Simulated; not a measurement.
An input:

Input:
```yaml
crystal:
  lattice:
    - [2.9311802977, 0.0, 0.0]
    - [0.0, 2.9311802977, 0.0]
    - [0.0, 0.0, 2.9311802977]
  atoms:
    - { symbol: Be, position: [0.0, 0.0, 0.0] }
    - { symbol: Ag, position: [0.5, 0.5, 0.5] }
kpoints:
  mp_grid: { grid: [14, 14, 14] }
hamiltonian:
  xc: r2scan
  pseudopotentials: { paw: { folder: ./paw }, kind: paw }
scf:
  occupations: { method: gaussian, width: 0.1 }
relax:
  f_tol: 0.002
  max_steps: 60
  cell: { stress_tol: 0.015 }
output: { eigenvalues: true }
```

How many symmetry operations and irreducible k-points will the run report?

48 operations, 120 of 2744 k-points.

With a cutoff of 500 eV, how many plane waves at Γ?

619.

It took around 11 core-seconds (rough) on shared server cores.

Space group Pm-3m (CsCl type). The start of the workflow was typed in or built on a structure type; neither database checked (COD, Materials Project) lists it. Whether it is the stable phase at ambient conditions was not checked. The cell was relaxed with r²SCAN under the symmetry of its start; whether a distortion lowers the energy is not shown. No spin polarisation was allowed. Its formation energy is positive at this level, so the cell may be metastable or incomplete.

Potentials: the earlier of the program's two PAW sets. The files were generated under PBE; for other functionals the program regenerates the frozen cores, and for LDA and PBEsol the local potential too.

The program is a plane-wave DFT code.
